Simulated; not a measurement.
Input:

Input:
```yaml
crystal:
  lattice:
    - [4.0526194289, 0.0, 0.0]
    - [0.0, 4.0526194289, 0.0]
    - [0.0, 0.0, 4.0526194289]
  atoms:
    - { symbol: Tl, position: [0.0, 0.0, 0.0] }
    - { symbol: Br, position: [0.5, 0.5, 0.5] }
kpoints:
  mp_grid: { grid: [7, 7, 7] }
  band_path:
    path:
      - [[0.0, 0.0, 0.0], [0.0, 0.5, 0.0], [0.5, 0.5, 0.0], [0.0, 0.0, 0.0], [0.5, 0.5, 0.5], [0.0, 0.5, 0.0]]  # Γ-X-M-Γ-R-X
      - [[0.5, 0.5, 0.5], [0.5, 0.5, 0.0]]  # R-M
      - [VBM, CBM]
    npoints: 18
basis: { xc_grid: 2 }
hamiltonian:
  xc: pbe
  pseudopotentials: { kind: paw }
scf:
  n_extra_bands: 8
  convergence: { dr2_threshold: 0.0000000001 }
  occupations: { method: fixed }
checkpoint: { write: static.run }
output:
  forces: true
  stress: true
  eigenvalues: true
  cutoff_correction: 700 eV
  dos:
    e_range: [-15.0, 12.0]
    de: 0.05
    nscf_kmesh: { grid: [10, 10, 10] }
    projected: { site_lists: { cell: [Br, Tl] } }
```

Output (shortened):

```
Pseudopotential: Tl, paw, valence charge 13
Pseudopotential: Br, paw, valence charge 7
Functional definition: PBE
Crystal: 2 atoms, lattice volume = 66.559 Å³
Basis set: ecut = 420 eV, 1309 PW (Γ), exchange–correlation on 60×60×60 points (8 copies of the dense FFT grid, shifted against one another)
Bands: 18, of which v1, the nominal top of the filled ones, is band 10 counted from 1 (9 counted from 0)
Symmetry: 48 space group operations
Space group: Pm-3m (ITA 221), of the structure as read, at distance tolerance 4.1e-5 Å
k-points: 20 of 343
SCF iter   1: F=—  HF=-14229.007067 eV  |F-HF|=—  |Δ(HF+E_count)|=         —  Δρ=7.99e-4  dr2=8.02e-4  ethr=1.77e-3  ⟨swp⟩=5.0  Hψ=1524  notcnv=0  defer=110
preconditioner: auto → Resta (q_TF=auto, 2.233 Å⁻¹)
SCF iter   2: F=—  HF=-14229.006999 eV  |F-HF|=—  |Δ(HF+E_count)|=   6.77e-5  Δρ=8.14e-4  dr2=9.13e-4  ethr=4.01e-6  ⟨swp⟩=3.2  Hψ=881  notcnv=0  defer=116
SCF iter   3: F=—  HF=-14229.006831 eV  |F-HF|=—  |Δ(HF+E_count)|=   1.68e-4  Δρ=5.09e-4  dr2=3.65e-4  ethr=4.01e-6  ⟨swp⟩=1.0  Hψ=300  notcnv=0  defer=111
SCF iter   4: F=—  HF=-14229.006758 eV  |F-HF|=—  |Δ(HF+E_count)|=   7.23e-5  Δρ=2.59e-4  dr2=9.40e-5  ethr=1.82e-6  ⟨swp⟩=1.0  Hψ=300  notcnv=0  defer=88
SCF iter   5: F=—  HF=-14229.006745 eV  |F-HF|=—  |Δ(HF+E_count)|=   1.33e-5  Δρ=7.85e-5  dr2=5.50e-6  ethr=4.70e-7  ⟨swp⟩=2.0  Hψ=500  notcnv=0  defer=76
SCF iter   6: F=—  HF=-14229.006755 eV  |F-HF|=—  |Δ(HF+E_count)|=   9.77e-6  Δρ=1.34e-4  dr2=2.49e-5  ethr=2.75e-8  ⟨swp⟩=2.0  Hψ=500  notcnv=0  defer=66
SCF iter   7: F=—  HF=-14229.006753 eV  |F-HF|=—  |Δ(HF+E_count)|=   1.46e-6  Δρ=9.67e-5  dr2=1.32e-5  ethr=2.75e-8  ⟨swp⟩=1.1  Hψ=301  notcnv=0  defer=60
SCF iter   8: F=—  HF=-14229.006753 eV  |F-HF|=—  |Δ(HF+E_count)|=   8.88e-7  Δρ=4.29e-5  dr2=2.62e-6  ethr=2.75e-8  ⟨swp⟩=2.0  Hψ=358  notcnv=0  defer=60
SCF iter  11: F=-14229.006750 eV  HF=-14229.006750 eV  |F-HF|=2.55e-11  |Δ(HF+E_count)|=  2.91e-10  Δρ=1.25e-7  dr2=7.82e-12  ethr=1.00e-12  ⟨swp⟩=2.9  Hψ=1158  notcnv=0
SCF 1 converged in 11 iterations: F = -14229.006750 eV  dr2 = 7.82e-12
NSCF: frozen V_eff on 20 k-points
NSCF: frozen V_eff on 20 k-points
NSCF: frozen V_eff on 20 k-points
NSCF: frozen V_eff on 9 k-points
NSCF: frozen V_eff on 14 k-points
NSCF: frozen V_eff on 10 k-points
NSCF: frozen V_eff on 5 k-points
NSCF: frozen V_eff on 5 k-points
NSCF: frozen V_eff on 5 k-points
NSCF: frozen V_eff on 129 k-points
NSCF: frozen V_eff on 56 k-points
SCF converged after 11 iterations
Free energy (F): -14229.006750 eV
Harris-Foulkes:  -14229.006750 eV  (|F-HF|=2.55e-11)
Internal energy: -14229.006750 eV  (E = F + TS)
E sigma→0 (E₀):  -14229.006750 eV
Estimated correction to a cutoff of 700 eV: -0.002013 eV
Fermi energy:    4.309715 eV
--- Per-component energies (eV) ---
  E_band       = -52.741981
  E_kinetic    = 463.997734
  E_local      = -1259.399698  (includes V_loc(G=0)·N_el)
  E_nonlocal   = 388.035838
  E_hartree    = 440.289303
  E_xc         = -495.222273
  E_vxc        = -245.240267  (∫ρ·V_xc dr)
  E_paw        = -12408.538334  (= ΣΔE_a)
  E_vpaw       = -280.714220  (= ΣTr[D̂ρ^β])
  E_aug_tail   = 0.000032  (compensation charges beyond the density's cutoff)
  E_ewald      = -1358.169353
  E_smearing   =  0.000000  (= −TS)
  E_closure    = 0.000000  (closes the sum)
  Σ components = -14229.006750   (vs F -14229.006750, Δ=0.00e0)
  [band-id]    e_kinetic+e_local+e_nonlocal+2·e_hartree+e_vxc+e_vpaw+e_augmentation_tail = -52.741974   (vs E_band -52.741981, Δ=7.08e-6)
--- Forces (eV/Å), atoms counted from 1 ---
  atom   1  Tl     0.00000000     0.00000000     0.00000000
  atom   2  Br     0.00000000     0.00000000     0.00000000
  max |Σ_I F_I| component: 0.0 eV/Å
--- Stress (GPa, compression-positive) ---
        0.000082       0.000000       0.000000
        0.000000       0.000082       0.000000
        0.000000       0.000000       0.000082
  P = ⅓ Tr σ = 0.0001 GPa (0.001 kbar)
--- Band table (eV; the first three rows and the last of 20) ---
  k-point 0: bands = ["-8.9866", "-5.5713", "-5.5713", "-5.4211", "-5.4211", "-5.4211", "-0.0749", "3.3657", "3.3657", "3.3657", "11.4857", "11.4857", "11.4857", "11.5955", "11.5955", "15.1270", "17.8215", "17.8215"]
  k-point 1: bands = ["-8.9512", "-5.5698", "-5.5500", "-5.4304", "-5.4304", "-5.4203", "-0.2068", "3.4424", "3.4424", "3.4494", "9.9040", "11.2457", "11.2457", "11.7246", "12.7357", "16.2065", "17.5210", "17.5210"]
  k-point 2: bands = ["-8.8689", "-5.5663", "-5.5031", "-5.4511", "-5.4511", "-5.4184", "-0.5053", "3.6256", "3.6256", "3.7762", "8.0627", "10.7071", "10.7071", "12.0898", "14.4783", "16.0804", "17.6457", "17.6457"]
  k-point 19: bands = ["-8.5594", "-5.5226", "-5.5226", "-5.5067", "-5.3870", "-5.3870", "1.4457", "2.7135", "2.7642", "2.7642", "7.0169", "7.0169", "7.4770", "16.0511", "16.5541", "16.5541", "20.4749", "21.0105"]
```

Cost: about 7 core-seconds (a rough figure) on shared cores.

Symmetry was held in the PBE relaxation. Spin–orbit coupling is left out wherever it is not named.

Potentials: the later of the program's two PAW sets.

The program is a plane-wave DFT code.
